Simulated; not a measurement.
A starting guess for SiRu:

```xyz
2
Lattice="3.3166 0.0000 0.0000 -1.6583 2.8722 0.0000 0.0000 0.0000 3.2368" Properties=species:S:1:pos:R:3 pbc="T T T"
Ru     0.0000     0.0000     0.0000
Si     1.6583     0.9574     1.6184
```

**Question.** What pressure does PBE (plane waves, PAW) find here?

**Answer.** -15.5 GPa.

**Question.** Cell and atoms are relaxed under the start's symmetry. What changes?

**Answer.** The volume shrinks by 7.1 % and the energy changes by -128 meV/atom; space group P-6m2. Structure at the end of this first relaxation, on a coarse k-mesh:
```xyz
2
Lattice="3.3579 0.0000 0.0000 -1.6789 2.9080 0.0000 0.0000 0.0000 2.9336" Properties=species:S:1:pos:R:3 pbc="T T T"
Ru     0.0000     0.0000     0.0000
Si     1.6789     0.9693     1.4668
```

A made-up cell: these elements were put on the sites of a structure type; neither database checked (COD, Materials Project) lists it. Its standing as an ambient phase is unchecked. The PBE relaxation kept the symmetry of its start; its stability against distortions is not shown here. No spin polarisation was allowed.

Potentials: the later of the program's two PAW sets.
